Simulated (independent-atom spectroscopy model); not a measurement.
GaN: neutron scattering length density

Material: GaN, density 6.15 g/cm³ (nominal value). Computed from tabulated neutron scattering lengths and cross sections; absorption goes as the wavelength, and magnetic scattering is left out.

Wavelength 10 Å.

| Quantity | Value |
| --- | --- |
| Scattering length density | 7.36 × 10⁻⁶ Å⁻² |
| Critical q | 0.0192 Å⁻¹ |
| Absorption coefficient | 1.14 cm⁻¹ |
| Incoherent coefficient | 0.0292 cm⁻¹ |
| N × coherent cross section (no crystal structure) | 0.782 cm⁻¹ |
| 1/e length, absorption and incoherent | 8.52 mm |
| X-ray scattering length density at Cu Kα (rₑNΣf₁, Henke) | 45.8 × 10⁻⁶ Å⁻² |
